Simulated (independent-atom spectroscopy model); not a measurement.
Data sheet for Mo₃Os from an independent-atom model

Density 12.948 g/cm³ (from a cell in the Crystallography Open Database); formula mass 478 g/mol; mass fractions Mo 60.2 %, Os 39.8 %.

**Photon attenuation.** Computed as the mass-weighted sum of elemental attenuation coefficients from the Elam tables.

```tsv
hν (keV)	μ/ρ (cm²/g)	half-value layer (mm)	photo (%)	coherent (%)	incoherent (%)
7.93	171.2	0.00313	97.7	2.3	0.0
8.048	164.7	0.00325	97.6	2.3	0.0
10	93.21	0.00574	96.5	3.4	0.1
13.1	107.4	0.00499	97.7	2.2	0.1
15	75.99	0.00704	97.2	2.7	0.1
50	6.791	0.0788	92.7	5.7	1.6
140.5	1.080	0.496	84.0	6.2	9.8
511	0.1076	4.98	27.6	5.6	66.8
661.7	0.08443	6.34	19.2	4.3	76.5
```

**Electron mean free paths.** Computed with TPP-2M (inelastic) and free-atom Dirac partial waves (elastic, transport); the effective attenuation length for overlayers is L = λ(1 − 0.738 ω) with albedo ω = λ/(λ + λ_tr). The TPP-2M gap parameter is set to 0, which shortens the paths if the solid is an insulator. Both formulas are extrapolated above 2 keV.

TPP-2M valence count per formula unit: 26; free-electron plasmon energy 24.2 eV.

| energy (eV) | inelastic λ (nm) | elastic (nm) | transport (nm) | albedo | attenuation length (nm) |
| --- | --- | --- | --- | --- | --- |
| 214 | 0.580 | 0.250 | 0.951 | 0.379 | 0.418 |
| 300 | 0.694 | 0.308 | 1.11 | 0.385 | 0.496 |
| 500 | 0.952 | 0.410 | 1.54 | 0.382 | 0.683 |
| 700 | 1.20 | 0.486 | 2.04 | 0.370 | 0.870 |
| 1200 | 1.77 | 0.638 | 3.56 | 0.332 | 1.34 |
| 3680 | 4.25 | 1.18 | 14.6 | 0.226 | 3.54 |
| 5000 | 5.45 | 1.41 | 22.2 | 0.197 | 4.66 |
| 8000 | 8.03 | 1.89 | 44.2 | 0.154 | 7.12 |

**Photoelectron survey.** Simulated without chemical shifts from Dirac-Slater cross sections, dipole angular factors and TPP-2M paths; analyser transmission is flat. The TPP-2M gap parameter is set to 0, which shortens the paths if the solid is an insulator. Listed are full shells bound by more than 14 eV, with kinetic energy above 150 eV and area above 1 % of the strongest (a doublet is listed only if both partners pass the cuts on binding and kinetic energy, and then whole if its stronger partner passes 1 %); Auger lines and the 2s levels of N, O and F are left out, and shallow levels are bands in real solids.

Conditions: photon energy 1253.6 eV, 90° between source and analyser.

```csv
binding energy (eV),assignment,relative intensity
35.5,Mo 4p3/2,16.1
37.6,Mo 4p1/2,8.2
44.5,Os 5p3/2,5.2
50.7,Os 4f7/2,45.5
53.4,Os 4f5/2,35.6
58.0,Os 5p1/2,2.2
63.2,Mo 4s,8.3
84.0,Os 5s,2.5
227.9,Mo 3d5/2,100.0
231.1,Mo 3d3/2,68.8
278.5,Os 4d5/2,48.4
293.1,Os 4d3/2,31.9
394.0,Mo 3p3/2,85.1
411.6,Mo 3p1/2,42.1
470.7,Os 4p3/2,21.3
506.3,Mo 3s,31.4
549.1,Os 4p1/2,7.2
658.2,Os 4s,6.5
```

**Core-loss edges.** Simulated for a thin specimen: atoms × partial cross section (first Born approximation, Dirac-Hartree-Slater continuum), single scattering, no white lines or giant resonances. Listed are K, p, d and f edges from 35 to 3200 eV; where a pair is split by more than 0.35 of the window only the lower edge is given, and overlap of windows is ignored.

Conditions: 80 keV beam, collection semi-angle 10 mrad, window 200 eV.

```csv
edge (eV),assignment,relative intensity,cross section (b)
36,"Mo N2,3",100.0,157000
44,"Os O2,3",27.2,128000
51,"Os N6,7",36.6,172000
228,"Mo M4,5",36.4,57000
278,"Os N4,5",1.2,5810
394,"Mo M2,3",3.3,5140
471,Os N3,0.31,1460
1960,Os M5,0.036,169
2520,Mo L3,0.025,39.2
```
